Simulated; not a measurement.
C:
```xyz
6
Lattice="3.6223 0.0000 0.0000 0.0000 3.6223 0.0000 0.0000 0.0000 29.0000" Properties=species:S:1:pos:R:3 pbc="T T F"
C      0.0000     0.0000    14.5000
C      1.8111     1.8111    14.5000
C      0.4702     2.2813    15.1047
C      3.1521     1.3409    15.1047
C      2.2813     3.1521    13.8953
C      1.3409     0.4702    13.8953
```
The layer is periodic in x and y and isolated along z.

Relaxed with r²SCAN+D4.

All from plane-wave PAW r²SCAN+D4, unless another level is named. Give the hole effective mass, in the valley on the Γ–X line, 30 % of the way from Γ, with X at (0, ½, 0), so that the line runs along y.

3.0 along x, 1.5 along y (mₑ).

Predict the ionisation potential (Kohn–Sham).

6.41 eV.

Next, the electron affinity (Kohn–Sham)?

4.02 eV.

Space group P-42_1m (buckled pentagonal (penta-graphene)-type). The layer was typed in or built on a layer type; whether it exists free-standing was not checked. Symmetry was held in the r²SCAN+D4 relaxation; whether a distortion lowers the energy is not shown.

Potentials: the later of the program's two PAW sets.

Edges and masses are those of Kohn–Sham bands, whose gap is no quasiparticle gap.
